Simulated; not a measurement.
# CaMg6ZnO8 — electric field gradients

The cell is a Materials Project structure (computed, not necessarily an observed phase), taken as it stands.

```yaml
crystal:
  lattice:
    - [4.37669, 0.00000, 0.00000]
    - [0.00000, 4.37669, 0.00000]
    - [0.00000, 0.00000, 8.65516]
  atoms:
    - { symbol: Ca, position: [0.00000, 0.00000, 0.00000] }
    - { symbol: Mg, position: [0.00000, 0.00000, 0.50000] }
    - { symbol: Mg, position: [0.50000, 0.50000, 0.50000] }
    - { symbol: Mg, position: [0.00000, 0.50000, 0.25581] }
    - { symbol: Mg, position: [0.00000, 0.50000, 0.74419] }
    - { symbol: Mg, position: [0.50000, 0.00000, 0.25581] }
    - { symbol: Mg, position: [0.50000, 0.00000, 0.74419] }
    - { symbol: Zn, position: [0.50000, 0.50000, 0.00000] }
    - { symbol: O, position: [0.00000, 0.00000, 0.26434] }
    - { symbol: O, position: [0.00000, 0.00000, 0.73566] }
    - { symbol: O, position: [0.50000, 0.50000, 0.25305] }
    - { symbol: O, position: [0.50000, 0.50000, 0.74695] }
    - { symbol: O, position: [0.00000, 0.50000, 0.00000] }
    - { symbol: O, position: [0.00000, 0.50000, 0.50000] }
    - { symbol: O, position: [0.50000, 0.00000, 0.00000] }
    - { symbol: O, position: [0.50000, 0.00000, 0.50000] }
```

Sites (sets of like atoms) are named by element and the number of their first atom in this list.

Computed with an electronic-structure code: DFT, r2SCAN, plane waves and PAW, scalar-relativistic, 500 eV cutoff, Γ-centred 5×5×3 k-points, Fermi–Dirac smearing 0.02 eV.

C_Q = eQV_zz/h, which is 24.18 MHz for Q = 1 b and V_zz = 10²¹ V/m²; η = (V_xx − V_yy)/V_zz. Directions are in the Cartesian axes of the cell vectors above, for the atom listed; none is given where the gradient is under 0.02 or η is above 0.95.

Task: Give the quadrupolar parameters of the distinct sites.

Result: 

```csv
site,first atom,first shell,V_zz (10²¹ V/m²),η,"direction of V_zz (x, y, z)"
Ca,1,6 O at 2.19–2.29 Å,3.26,0.00,0.00 0.00 1.00
Mg2,2,6 O at 2.04–2.19 Å,-1.96,0.00,0.00 0.00 1.00
Mg3,3,6 O at 2.14–2.19 Å,-0.33,0.00,0.00 0.00 1.00
Mg4,4,6 O at 2.11–2.21 Å,-0.30,0.32,0.00 0.00 1.00
Zn,8,6 O at 2.19 Å,-0.33,0.00,0.00 0.00 1.00
O9,9,"5 Mg at 2.04–2.19 Å, 1 Ca at 2.29 Å",-2.78,0.00,0.00 0.00 1.00
O11,11,"5 Mg at 2.14–2.19 Å, 1 Zn at 2.19 Å",1.66,0.00,0.00 0.00 1.00
O13,13,"2 Ca at 2.19 Å, 2 Zn at 2.19 Å, 2 Mg at 2.21 Å",-7.52,0.61,0.00 1.00 0.00
O14,14,6 Mg at 2.11–2.19 Å,0.73,0.30,1.00 0.00 0.00
```

An axis of threefold or higher order runs through Ca, Mg2, Mg3, Zn, O9 and O11, so V_zz lies along it and η is zero.

At this cell the r2SCAN pressure is -5 GPa, so with r2SCAN the cell would shrink if it were relaxed. The entry's cell may itself be off. With these PAW files V_zz is typically within 2 to 3 % of all-electron values, but misses above 10 % occur on Zn.

Hardware: 1 thread of Arm Neoverse V1 (aarch64; 8 cores open to the job, memory cap 2.5 GiB, no GPU), a shared host with a load of 0.8 a core. Wall time 39 s, CPU time 39 s, peak memory 0.76 GiB.
